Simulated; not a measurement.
Crystals of one structure type (CsCl type) and one family of elements, relaxed and computed with an electronic-structure code at the PBEsol level (PAW).

```csv
crystal,V (Å³/atom),B₀ by P(V) fit (GPa)
AlCo,11.24,?
GaCo,11.45,200
AlRh,13.12,212
AlIr,13.36,247
GaIr,13.76,244
```

Q: Fit a straight line to ln B₀ against ln V and predict the withheld value.

A: Least squares on the 4 shown rows: ln B₀ = 1.08 × ln V + (2.654), with a scatter of 5 %. For AlCo this gives 194. The run itself gave 194, within the scatter.

Standing as an ambient phase not checked: AlRh, CsCl type; AlIr, CsCl type; GaIr, CsCl type. Began spin-polarised and lost the moments: AlCo, CsCl type; GaCo, CsCl type. Perhaps ordered models of mixed-site phases: AlRh, CsCl type; AlIr, CsCl type. All cells were relaxed under the symmetry of their starts (and spin orders); stability against distortions was not tested throughout. Rows with no word on spin ran without spin polarisation. Scalar-relativistic: spin–orbit coupling is off unless named, which matters more the heavier the elements.

Potentials: the later of the program's two PAW sets.
